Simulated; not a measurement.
Question: Each is relaxed and computed with HSE06 (plane waves, PAW). Which is the only metal?
A. HfSi, rock salt
B. TlBr, rock salt
C. HfO2, fluorite
D. KF, rock salt

Answer: A, HfSi, rock salt. HfSi: metal; KF: gap 8.10 eV (direct); TlBr: gap 2.99 eV (direct); HfO2: gap 5.41 eV (direct). Constructed cells (a structure type filled with these elements, in neither database checked): HfSi, rock salt. Not the usual ambient phase: HfO2, fluorite. Standing as an ambient phase not checked: TlBr, rock salt. All cells were relaxed under the symmetry of their starts (and spin orders); stability against distortions was not tested throughout. Rows with no word on spin ran without spin polarisation. Spin–orbit coupling is left out wherever it is not named.

Potentials: the later of the program's two PAW sets.
